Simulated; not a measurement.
With LDA in a plane-wave PAW code, SiS2 in the orthorhombic phase (Ibam; S on 8j, Si on 4a) relaxes to a = 5.748 Å, b = 8.650 Å, c = 5.507 Å. S has 2 nearest neighbours from 2.13 Å (bent); Si has 4 nearest neighbours from 2.13 Å (tetrahedral). Against the elements it lies at -63 kJ/mol of atoms, with no fitted shifts.

It is gapped at this level: 2.46 eV (indirect). The electron mass is 0.48, 0.66, 3.7 mₑ (principal values). The hole mass is 1.1, 1.4, 1.9 mₑ (principal values).

An equation-of-state fit gives a bulk modulus of 11.6 GPa.

The LDA relaxation kept the symmetry of its start. A crystal of weakly bound chains computed without a dispersion correction: the cell and the soft elastic constants depend strongly on that. The references are the lowest solids computed at this level, not always the standard phases.

Potentials: the later of the program's two PAW sets.
